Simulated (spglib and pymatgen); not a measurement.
**InSe: a form to analyse**

The cell below is in an arbitrary setting: basis, origin, orientation and order of atoms are not standard.

```xyz
8
Lattice="7.2616 -7.9366 23.4785 2.7269 -4.7526 16.4883 -5.8276 -0.5522 -7.8533" Properties=species:S:1:pos:R:3 pbc="T T T"
In     1.7337    -7.0494    15.9668
In     2.5218    -7.9107    18.5147
In     1.0167    -2.8050     8.1543
In     1.8048    -3.6663    10.7021
Se     4.5795    -6.6990    19.6735
Se     3.0829    -5.0633    14.8348
Se    -1.9651    -3.0068     4.0076
Se     3.8000    -9.3077    22.6474
```

Reduce this cell to its standard setting and name the space group.

Trigonal, point group 3m, Pearson symbol hR4; the primitive cell holds 4 atoms. Sites, in one of the equivalent choices of origin:

Space group R3m, hexagonal axes (No. 160); a = 4.047 Å, b = 4.047 Å, c = 25.826 Å, α = 90.00°, β = 90.00°, γ = 120.00°

| atom | site | symmetry | x | y | z |
|---|---|---|---|---|---|
| In | 3a | 3m | 0.0000 | 0.0000 | 0.1104 |
| In | 3a | 3m | 0.0000 | 0.0000 | 0.0018 |
| Se | 3a | 3m | 0.0000 | 0.0000 | 0.6197 |
| Se | 3a | 3m | 0.0000 | 0.0000 | 0.8258 |

Structure: Materials Project mp-22691, relaxed with DFT. Worked out with spglib and pymatgen to 0.01 Å.
